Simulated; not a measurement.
An unnamed-code run. Input:

Unnamed-code input:
```yaml
crystal:
  lattice:
    - [-3.4324, 3.4324, 3.4324]
    - [3.4324, -3.4324, 3.4324]
    - [3.4324, 3.4324, -3.4324]
  atoms:
    - { symbol: Li, position: [0.0116, 0.5, 0.0] }
    - { symbol: Li, position: [0.5, 0.0, 0.5116] }
    - { symbol: Li, position: [0.0, 0.0116, 0.5] }
    - { symbol: Li, position: [0.9884, 0.9884, 0.9884] }
    - { symbol: Li, position: [0.4884, 0.4884, 0.4884] }
    - { symbol: Li, position: [0.0, 0.5116, 0.5] }
    - { symbol: Li, position: [0.5, 0.0, 0.0116] }
    - { symbol: Li, position: [0.5116, 0.5, 0.0] }
kpoints:
  mp_grid: { grid: [9, 9, 9] }
basis: { xc_grid: 2 }
hamiltonian:
  xc: pbesol
  pseudopotentials: { paw: { folder: ./paw }, kind: paw }
scf:
  occupations: { method: gaussian, width: 0.1 }
relax:
  f_tol: 0.002
  max_steps: 60
  cell: { stress_tol: 0.008 }
output: { eigenvalues: true }
```

Output (shortened):

```
Relaxation: its limit of steps is 60 (relax.max_steps)
Pseudopotentials: kind: paw
Pseudopotential: Li, paw, valence charge 3
Functional definition: PBEsol
Crystal: 8 atoms, lattice volume = 161.753 Å³
Basis set: ecut = 420 eV, 3103 PW (Γ), exchange–correlation on 80×80×80 points (8 copies of the dense FFT grid, shifted against one another)
Bands: 20, of which v1, the nominal top of the filled ones, is band 12 counted from 1 (11 counted from 0)
Symmetry: 24 space group operations
Space group: I-43d (ITA 220), of the structure as read, at distance tolerance 5.4e-5 Å
k-points: 35 of 729 (time reversal used)
Initial density: superposition of atomic densities (chi_scale 0.1, normalization cell)
Initial wavefunctions: pseudopotential atomic-orbital guess
Eigensolver: davidson
Functional: x = pbesol(κ = 0.804, μ = 0.12345679012345678), c = pbesol(β = 0.046)
all-band conjugate gradients solve this SCF's bands
SCF 1 converged in 6 iterations: F = -1623.997000 eV  dr2 = 4.67e-9
relax step   1: F+E_penalty+E_count = -1623.99700000 eV  Δ(F+E_penalty+E_count) = +0.000e0 eV  max|allowed force component| = 2.312e-3 eV/Å  Δτ_max = 0.0000 Å  P = +0.010 GPa  Ω = 161.753 Å³  (6 SCF iters, dr2 threshold 1.00e-7 eV, accepted)
density extrapolation: transplant  |δρ|_rms = 3.780e-3 e/Å³  SAD shift = 1.075e-2 e/Å³
Crystal: 8 atoms, lattice volume = 161.831 Å³
Initial density: handed on by an earlier stage of this run
Initial wavefunctions: those handed on with the density
SCF 2 converged in 4 iterations: F = -1623.997178 eV  dr2 = 2.61e-10
relax step   2: F+E_penalty+E_count = -1623.99717798 eV  Δ(F+E_penalty+E_count) = -1.780e-4 eV  max|allowed force component| = 2.091e-3 eV/Å  Δτ_max = 0.0057 Å  P = +0.004 GPa  Ω = 161.831 Å³  energy of the carried Pulay correction = -7.549e-7 eV  (4 SCF …
density extrapolation: transplant  |δρ|_rms = 3.776e-3 e/Å³  SAD shift = 1.024e-1 e/Å³
Crystal: 8 atoms, lattice volume = 161.851 Å³
SCF 3 converged in 6 iterations: F = -1623.998044 eV  dr2 = 2.04e-11
relax step   3: F+E_penalty+E_count = -1623.99804416 eV  Δ(F+E_penalty+E_count) = -8.662e-4 eV  max|allowed force component| = 2.517e-4 eV/Å  Δτ_max = 0.0550 Å  P = +0.005 GPa  Ω = 161.851 Å³  energy of the carried Pulay correction = -9.429e-7 eV  (6 SCF …
density extrapolation: transplant  |δρ|_rms = 3.768e-3 e/Å³  SAD shift = 1.415e-2 e/Å³
Crystal: 8 atoms, lattice volume = 161.925 Å³
SCF 4 converged in 6 iterations: F = -1623.998059 eV  dr2 = 1.57e-12
relax step   4: F+E_penalty+E_count = -1623.99805866 eV  Δ(F+E_penalty+E_count) = -1.450e-5 eV  max|allowed force component| = 2.058e-5 eV/Å  Δτ_max = 0.0076 Å  P = -0.001 GPa  Ω = 161.925 Å³  energy of the carried Pulay correction = -1.664e-6 eV  (6 SCF iters, accepted)
Crystal: 8 atoms, lattice volume = 161.925 Å³
Initial wavefunctions: pseudopotential atomic-orbital guess (no wavefunctions were taken with the density)
SCF 5 converged in 3 iterations: F = -1623.998061 eV  dr2 = 1.76e-12
relax step   5: F+E_penalty+E_count = -1623.99806052 eV  Δ(F+E_penalty+E_count) = -1.860e-6 eV  max|allowed force component| = 2.057e-5 eV/Å  Δτ_max = 0.0000 Å  P = -0.001 GPa  Ω = 161.925 Å³  stress off target by 1.11e-3 GPa  SCF on the basis re-selected at …
SCF converged after 3 iterations
Stability not checked: this state was not tested for a lower state beside it, because too few of the mixer's solves of this state at the end of the SCF gave a …
Free energy (F): -1623.998061 eV
Harris-Foulkes:  -1623.998061 eV  (|F-HF|=2.50e-12)
Internal energy: -1623.977902 eV  (E = F + TS)
E sigma→0 (E₀):  -1623.987981 eV
Entropy (-TS):   -0.020158 eV (-2.520 meV/atom)
Fermi energy:    1.016231 eV
--- Per-component energies (eV) ---
  E_band       = -721.536853
  E_kinetic    = 124.969325
  E_local      = -1118.463539  (includes V_loc(G=0)·N_el)
  E_nonlocal   = -157.676392
  E_hartree    = 321.890126
  E_xc         = -64.925588
  E_vxc        = -84.172933  (∫ρ·V_xc dr)
  E_paw        = -180.343464  (= ΣΔE_a)
  E_vpaw       = -129.975543  (= ΣTr[D̂ρ^β])
  E_aug_tail   = 0.002018  (compensation charges beyond the density's cutoff)
  E_ewald      = -549.430388
  E_smearing   = -0.020158  (= −TS)
  E_closure    = 0.000000  (closes the sum)
  Σ components = -1623.998061   (vs F -1623.998061, Δ=0.00e0)
--- Forces (eV/Å), atoms counted from 1 ---
  atom   1  Li     0.00002057    -0.00002057    -0.00002057
  atom   2  Li    -0.00002057    -0.00002057     0.00002057
  atom   3  Li    -0.00002057     0.00002057    -0.00002057
  atom   4  Li     0.00002057     0.00002057     0.00002057
  atom   5  Li     0.00002057     0.00002057     0.00002057
  atom   6  Li    -0.00002057     0.00002057    -0.00002057
  atom   7  Li    -0.00002057    -0.00002057     0.00002057
  atom   8  Li     0.00002057    -0.00002057    -0.00002057
  max |Σ_I F_I| component: 0.0 eV/Å
--- Stress (GPa, compression-positive) ---
       -0.001108       0.000000       0.000000
        0.000000      -0.001108       0.000000
        0.000000       0.000000      -0.001108
  P = ⅓ Tr σ = -0.0011 GPa (-0.011 kbar)
  The stress holds the Pulay correction. Without it, at fixed plane waves, as pw.x and ABINIT print it: P = -0.0027 GPa
  The stress includes an estimate of the error left by incomplete SCF convergence (largest component  0.0000 GPa; it does not cover the PAW one-centre terms).
--- Band table (eV; the first three rows and the last of 35) ---
  k-point 0: bands = ["-44.9279", "-44.9074", "-44.9074", "-44.9074", "-44.9074", "-44.9074", "-44.9074", "-44.8934", "-2.5571", "1.2565", "1.2565", "1.2565", "1.2565", "1.2565", "1.2565", "4.2689", "4.2689", "4.2689", "4.2689", "4.2689"]
  k-point 1: bands = ["-44.9273", "-44.9080", "-44.9074", "-44.9074", "-44.9074", "-44.9074", "-44.9070", "-44.8939", "-2.4987", "0.9161", "1.2181", "1.2181", "1.2183", "1.2183", "1.3335", "4.2948", "4.4104", "4.4104", "4.4105", "4.4105"]
  k-point 2: bands = ["-44.9255", "-44.9098", "-44.9074", "-44.9074", "-44.9074", "-44.9074", "-44.9058", "-44.8951", "-2.3232", "0.2346", "1.1295", "1.1295", "1.1300", "1.1300", "1.5646", "4.3756", "4.7997", "4.7997", "4.7999", "4.7999"]
  k-point 34: bands = ["-44.9121", "-44.9090", "-44.9090", "-44.9090", "-44.9090", "-44.9061", "-44.9059", "-44.9059", "-0.6548", "-0.1127", "-0.1127", "-0.1127", "-0.1127", "0.4394", "3.7405", "3.7405", "4.3941", "4.3941", "5.1324", "5.1324"]
  band table: 20 of 20 bands, residual norms ≤ 1.0e-3 eV
--- Relaxed structure (4 steps of the walk, 4 accepted, 1 SCFs on fresh bases) ---
  F+E_penalty+E_count = -1623.99806052 eV   max|allowed force component| = 2.057e-5 eV/Å   (the final SCF, on the basis selected at the relaxed cell)
to start a new deck from the relaxed geometry:
  cell:  # Å, volume = 161.9253 Å³
    - [-3.4336145349773552, 3.4336145349773552, 3.4336145349773552]
    - [3.4336145349773552, -3.4336145349773552, 3.4336145349773552]
    - [3.4336145349773552, 3.4336145349773552, -3.4336145349773552]
  atoms:
    - { symbol: Li, position: [0.00011328431174795206, 0.5000000000000001, 0.0] }
    - { symbol: Li, position: [0.49999999999999994, -1.0164395367051604e-18, 0.500113284311748] }
    - { symbol: Li, position: [0.0, 0.00011328431174795206, 0.5000000000000001] }
    - { symbol: Li, position: [0.9998867156882522, 0.9998867156882522, 0.9998867156882522] }
    - { symbol: Li, position: [0.49988671568825216, 0.49988671568825216, 0.49988671568825216] }
    - { symbol: Li, position: [-1.2874900798265365e-19, 0.500113284311748, 0.49999999999999994] }
    - { symbol: Li, position: [0.5000000000000001, 0.0, 0.00011328431174795206] }
    - { symbol: Li, position: [0.500113284311748, 0.49999999999999994, 1.0164395367051604e-18] }
```

Cost: very roughly 70 core-seconds on shared cores.

The PBEsol relaxation started from a distorted I-43d structure and held that symmetry. The atoms moved almost exactly onto the sites of bcc lithium (W type, Im-3m), of which this cell is a supercell.

Potentials: the earlier of the program's two PAW sets. The files were generated under PBE; for other functionals the program regenerates the frozen cores, and for LDA and PBEsol the local potential too.

The unnamed code is a plane-wave DFT program.
